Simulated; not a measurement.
The relaxed structure here is a generated cell of Te2Mo: the first start was made by a random draw of sites in a space group, and the end was not matched to a known phase here, so it may be hypothetical. Known forms of Te2Mo include space group No. 194.

One stationary structure of Te2Mo. Computed with PBE (plane waves to 420 eV, PAW, scalar-relativistic).

```
CELL_PARAMETERS angstrom
      0.00000     3.32736     3.32736
      3.32736     0.00000     3.32736
      3.32736     3.32736     0.00000
ATOMIC_POSITIONS crystal
  Mo 0.00000 0.00000 0.00000
  Te 0.75000 0.75000 0.75000
  Te 0.25000 0.25000 0.25000
```

**Question.** Determine the symmetry and give the standard cell with its independent sites.

**Answer.** Space group Fm-3m (No. 225); a = b = c = 6.655 Å, α = β = γ = 90.00°

```csv
atom,site,symmetry,x,y,z
Mo,4a,m-3m,0.0000,0.0000,0.0000
Te,8c,-43m,0.2500,0.2500,0.2500
```

This is the AFLOW prototype AB2_cF12_225_a_c (C1, as in CaF2).

**Question.** Give the shortest distances between elements (the closest pairs, up to four, under 3.6 Å).

**Answer.** Mo–Te 2.88 Å; Te–Te 3.33 Å.

The volume per atom is 24.56 Å³. The band gap is no gap (metallic) and the density of states at the Fermi level is about 1.6 states/eV/atom (0.05 eV Fermi–Dirac broadening, 12×12×12 k-mesh).

No spin polarisation in the result. A magnetic state may lie lower.

The run could not lose the symmetry of its start; a randomly shaken copy of 6 atoms returns to this structure.
